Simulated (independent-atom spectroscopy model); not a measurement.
Microprobe k-ratios of PrCl₃

Material: PrCl₃, density 3.92 g/cm³ (from a DFT-relaxed cell). k-ratios are calculated against notional pure-element standards by Monte Carlo with 8000 tracks; absorption is included, secondary fluorescence is not, and H to Be give no line.

Beam 10 keV at normal incidence, take-off angle 40°.

```tsv
line	mass share (%)	k-ratio	k / mass fraction	escaping fraction	mean depth (nm)
Pr Lα	57.0	0.486	0.85	0.97	150
Cl Kα	43.0	0.459	1.07	0.89	210
```

Run: 0.44 s of CPU time on 1 thread of Intel(R) Xeon(R) Processor @ 2.60GHz (shared host), peak memory 0.87 GiB. The time includes the standards where they had not yet been cached.
